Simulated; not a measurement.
## LaTe3

Level of theory: DFT, r²SCAN, scalar-relativistic, no spin polarisation; plane waves to 500 eV with PAW datasets, Γ-centred 6×6×6 mesh, 0.05 eV Gaussian smearing. The datasets are the program's generated set soft_2.

```yaml
crystal:
  lattice:
    - [2.21579, -13.54845, 0.00000]
    - [2.21579, 13.54845, 0.00000]
    - [0.00000, 0.00000, 4.43178]
  atoms:
    - { symbol: La, position: [0.17020, 0.82980, 0.75000] }
    - { symbol: La, position: [0.82980, 0.17020, 0.25000] }
    - { symbol: Te, position: [0.92676, 0.07324, 0.75000] }
    - { symbol: Te, position: [0.07324, 0.92676, 0.25000] }
    - { symbol: Te, position: [0.57339, 0.42661, 0.75000] }
    - { symbol: Te, position: [0.42661, 0.57339, 0.25000] }
    - { symbol: Te, position: [0.29491, 0.70509, 0.75000] }
    - { symbol: Te, position: [0.70509, 0.29491, 0.25000] }
```

The chain of runs began from a structure of the Materials Project database, expanded in volume; all values here are this work's own. Such entries can be computed or ordered models and not known phases.

The run above is the reference. The same cell was run again with other input settings; several of them aren't fit for production, so the rows show the settings' effect and aren't properties of the material.

| keys changed | outcome | ΔE (meV/atom) | P (GPa) | gap on the mesh (eV) | cell moment (μB) | largest force component (eV/Å) | SCF iterations | rough core-seconds | new warnings |
| --- | --- | --- | --- | --- | --- | --- | --- | --- | --- |
| none (reference) | converged | 0.0 | 0.0 | metal | – | 0.001 | – | – | – |
| kpoints.mp_grid.grid: [6, 6, 6] → [2, 2, 2] | converged | 139.5 | 0.1 | metal | – | 0.773 | 11 | 50 | – |
| kpoints.mp_grid.grid: [6, 6, 6] → [4, 4, 4]; basis.ecutwfc: 500 → "36.7 Ry" | converged | -20.5 | 0.2 | metal | – | 0.129 | 7 | 110 | cutoff below recommended |
| scf.mixing.algorithm: "msr1"; scf.mixing.beta: 0.5; scf.mixing.ndim: 8; hamiltonian.xc: "r2scan" → "lda" | converged | – | -3.7 | metal | – | 0.201 | 8 | 160 | – |
| hamiltonian.xc: "r2scan" → "lda" | converged | – | -3.7 | metal | – | 0.201 | 8 | 160 | – |
| basis.xc_grid: 4; scf.algorithm: "density_mixing" | converged | 0.0 | 0.0 | metal | – | 0.001 | 9 | 270 | – |

ΔE is the energy with the smearing extrapolated to zero. It is left out where the change alters the Hamiltonian or the spin treatment. The varied runs start from atomic densities (corrected by the program's trained start where that serves), with the default search for lower states unless a row changes it.

(1) What happens with these changes: scf.mixing.algorithm: "anderson"; scf.mixing.beta: 0.1; scf.mixing.ndim: 4; scf.occupations.width: 0.05 → 0.001?

(2) What happens with these changes: scf.occupations.width: 0.05 → 0.1?

Answers:

(1) outcome converged, ΔE (meV/atom) 0.1, P (GPa) 0.0, gap on the mesh (eV) metal, largest force component (eV/Å) 0.027, SCF iterations 35, rough core-seconds 700.

(2) outcome converged, ΔE (meV/atom) -0.2, P (GPa) 0.0, gap on the mesh (eV) metal, largest force component (eV/Å) 0.008, SCF iterations 8, rough core-seconds 270.

1 further run (cut off, refused for memory, with changed atoms or starts, or in doubt) is left out.

Of the reference: Scalar-relativistic only: spin–orbit splittings of the heavy atoms' levels are missing. The structure is built of weakly bound layers, and this functional has no dispersion term, so their spacing and all that hangs on it (volume, the soft elastic constants, low modes, dielectric constants) are poorly given.
